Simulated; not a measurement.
GaIr$_{3}$N (anti-perovskite, Pm-3m), DFT-PBEsol with PAW potentials, all energies at zero smearing, with the estimated change up to a 700 eV cutoff added, with one set of potentials and settings (totals compare only within such a set). Cell of 5 atoms (1 Ga, 3 Ir, 1 N): -39516.113 eV.

```
element             reference phase  E (eV/atom)
-------  --------------------------  -----------
Ga        Cmce, 4 atoms in the cell   -3743.2031
Ir       Fm-3m, 1 atoms in the cell  -11799.0386
N        P2_13, 8 atoms in the cell    -378.4882
```

Formation energy per atom, worked out: (-39516.113 − 1×(-3743.2031) − 3×(-11799.0386) − 1×(-378.4882))/5 = 0.539 eV/atom (52 kJ per mol of atoms), at 0 K, without zero-point energy or fitted corrections.

The start of the workflow was typed in or built on a structure type; neither database checked (COD, Materials Project) lists it. Whether it is the stable phase at ambient conditions was not checked. The cell was relaxed with PBEsol under the symmetry of its start. At this level the phase is dynamically unstable (imaginary phonons). The workflow began spin-polarised and lost its moments. The volume moved by 17 % from the start of the relaxation. Its formation energy is positive at this level, so the cell may be metastable or incomplete. The references are the lowest solids computed at this level, not always the standard phases (solids in place of the gases). Spin–orbit coupling is left out wherever it is not named.

Potentials: the later of the program's two PAW sets.
